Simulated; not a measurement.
ZrIr2:
```xyz
6
Lattice="0.0000 3.6731 3.6731 3.6731 0.0000 3.6731 3.6731 3.6731 0.0000" Properties=species:S:1:pos:R:3 pbc="T T T"
Zr     3.6731     3.6731     3.6731
Zr     5.5096     5.5096     5.5096
Ir     0.9183     2.7548     2.7548
Ir     2.7548     2.7548     0.9183
Ir     2.7548     0.9183     2.7548
Ir     0.9183     0.9183     0.9183
```

Relaxed with PBEsol. Special points in fractions of this cell's reciprocal vectors: Γ (0.000, 0.000, 0.000); X (0.500, 0.000, 0.500); U (0.625, 0.250, 0.625); K (0.375, 0.375, 0.750); L (0.500, 0.500, 0.500); W (0.500, 0.250, 0.750).

**Question.** List the band energies nearest the Fermi level at these points for DFT-PBEsol with spin–orbit coupling with PAW potentials.

**Answer.** In eV from the Fermi level; about four levels below and three above (degenerate sets whole), none deeper than 8.9 eV; points with the same levels are listed once.

```csv
k,below,above
Γ,-0.75 -0.75 -0.75 -0.75 -0.53 -0.53,0.80 0.80 1.46 1.46
X,-0.08 -0.08 -0.08 -0.08,1.38 1.38 1.38 1.38
U,-0.52 -0.52 -0.19 -0.19,0.32 0.32 0.58 0.58
L,-0.25 -0.25 -0.12 -0.12,0.01 0.01 0.35 0.35
W,-0.27 -0.27 -0.20 -0.20,0.45 0.45 0.70 0.70
```

Space group Fd-3m (cubic Laves (MgCu2 type)). The first step of the workflow began from a Materials Project structure, measured or hypothetical; the Crystallography Open Database files this formula in space group No. 227, but the cells were not matched. Whether it is the stable phase at ambient conditions was not checked. Symmetry was held in the PBEsol relaxation. In PBEsol without spin–orbit coupling the phase is dynamically unstable (imaginary phonons at Γ); phonons with the coupling were not computed. The run is not spin-polarised.

Potentials: the later of the program's two PAW sets.
